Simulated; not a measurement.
Sc3PbC (anti-perovskite)

```cif
data_CPbSc3
_chemical_formula_sum 'Sc3 Pb1 C1'
_space_group_name_H-M_alt 'Pm-3m'
_space_group_IT_number 221
_space_group_name_Hall '-P 4 2 3'
_cell_length_a 4.54601
_cell_length_b 4.54601
_cell_length_c 4.54601
_cell_angle_alpha 90.000
_cell_angle_beta 90.000
_cell_angle_gamma 90.000
loop_
_atom_site_label
_atom_site_type_symbol
_atom_site_symmetry_multiplicity
_atom_site_Wyckoff_symbol
_atom_site_fract_x
_atom_site_fract_y
_atom_site_fract_z
_atom_site_occupancy
Sc1 Sc 3 c 0.00000 0.50000 0.50000 1
Pb1 Pb 1 a 0.00000 0.00000 0.00000 1
C1 C 1 b 0.50000 0.50000 0.50000 1
```

The relaxed cell is deformed in two ways at once: its volume V is scaled, and at that volume it is stretched along z (the c axis of the conventional cell) so that c/a changes. Fractional atomic positions are held.

These are r2SCAN (plane waves to 500 eV, PAW, scalar-relativistic) values and carry that method's errors. k mesh 10×10×10 (Γ-centred), Fermi-Dirac smearing 0.05 eV. Compression counts positive. With partly filled bands, the response to shear is sensitive to the k mesh, so small differences along c/a are uncertain. Sc3PbC is run without spin polarisation. Sc3PbC was relaxed with its symmetry unable to fall. Spin-orbit coupling is left out, though Pb is heavy. This structure of Sc3PbC comes from the Materials Project and wasn't matched to a measured cell, so whether it has been observed is unchecked.

```tsv
σzz (GPa)	V/V₀ = 0.960	V/V₀ = 0.973	V/V₀ = 0.987	V/V₀ = 1.000	V/V₀ = 1.013	V/V₀ = 1.027	V/V₀ = 1.040
(c/a)/(c/a)₀ = 0.920	(withheld)	15.8	13.7	11.8	10.0	(withheld)	(withheld)
(c/a)/(c/a)₀ = 0.947	13.0	11.0	9.1	7.4	5.7	4.2	2.7
(c/a)/(c/a)₀ = 0.973	(withheld)	(withheld)	5.0	3.4	2.0	0.6	-0.7
(c/a)/(c/a)₀ = 1.000	4.6	3.0	1.4	0.0	-1.3	-2.6	-3.7
(c/a)/(c/a)₀ = 1.027	1.2	-0.3	-1.7	-3.0	-4.2	-5.3	-6.3
(c/a)/(c/a)₀ = 1.053	-1.8	-3.2	-4.4	-5.5	(withheld)	-7.6	(withheld)
(c/a)/(c/a)₀ = 1.080	-4.4	-5.6	(withheld)	-7.7	(withheld)	-9.6	-10.4
```

**Question.** Fill in the missing entries.

**Answer.** 
- (c/a)/(c/a)₀ = 0.920, V/V₀ = 0.960: 17.9
- (c/a)/(c/a)₀ = 0.920, V/V₀ = 1.027: 8.3
- (c/a)/(c/a)₀ = 0.920, V/V₀ = 1.040: 6.7
- (c/a)/(c/a)₀ = 0.973, V/V₀ = 0.960: 8.5
- (c/a)/(c/a)₀ = 0.973, V/V₀ = 0.973: 6.7
- (c/a)/(c/a)₀ = 1.053, V/V₀ = 1.013: -6.6
- (c/a)/(c/a)₀ = 1.053, V/V₀ = 1.040: -8.5
- (c/a)/(c/a)₀ = 1.080, V/V₀ = 0.987: -6.7
- (c/a)/(c/a)₀ = 1.080, V/V₀ = 1.013: -8.7

(A scan under strain: stresses follow from slopes of the energy per volume, elastic moduli from its curvatures.)
